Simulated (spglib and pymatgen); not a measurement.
This cell was written in a non-standard basis with a shifted origin.

```xyz
20
Lattice="0.0000 0.0000 5.1107 5.2864 -6.7593 -5.1107 0.0000 13.5186 0.0000" Properties=species:S:1:pos:R:3 pbc="T T T"
Ga     1.5057     7.2779    -0.0627
Ga     4.3934     2.6484    -3.8961
Ga     2.8387     4.7840     1.2146
Ga     4.3934     1.2246    -1.3408
Ga     1.5057     2.0906    -1.3408
Ga     4.4042    -2.9628    -1.3408
Ga     1.5057    10.1136    -0.0636
Ga     1.5057     4.8542    -1.3408
Ga     0.1727     4.7840     1.2146
Ga     3.9045    -4.1109     1.2146
Ga     1.5057    -0.9812     1.2146
Ga     3.9045     7.9839    -1.3408
Ga     3.8936     0.0764     1.2146
Ga     4.4042     6.8357    -3.8961
Ga     2.8387    -0.9111    -1.3408
Ga     1.5057    10.1136     2.4927
Ga     1.5057     1.7824     1.2146
Ga     1.5057     7.2779     2.4918
Ga     0.1727    12.6075     3.7699
Ga     3.8936     3.7965    -1.3408
```

### Question
What is the symmetry of this crystal? Give space group, standard cell and sites.

### Answer
Orthorhombic, point group mmm, Pearson symbol oS40; the primitive cell holds 20 atoms. Sites, in one of the equivalent choices of origin:

Space group Cmcm (No. 63); a = 10.5728 Å, b = 13.5186 Å, c = 5.1107 Å, α = 90.00°, β = 90.00°, γ = 90.00°

| atom | site | symmetry | x | y | z |
|---|---|---|---|---|---|
| Ga | 8g | ..m | 0.2269 | 0.4473 | 0.2500 |
| Ga | 8f | m.. | 0.0000 | 0.6049 | 0.0001 |
| Ga | 8g | ..m | 0.2258 | 0.1376 | 0.2500 |
| Ga | 8g | ..m | 0.3739 | 0.2894 | 0.2500 |
| Ga | 4c | m2m | 0.0000 | 0.0114 | 0.2500 |
| Ga | 4c | m2m | 0.0000 | 0.2158 | 0.2500 |

Coordinates from mp-567540 of the Materials Project (computed, not measured). By spglib and pymatgen, symprec 0.01 Å.
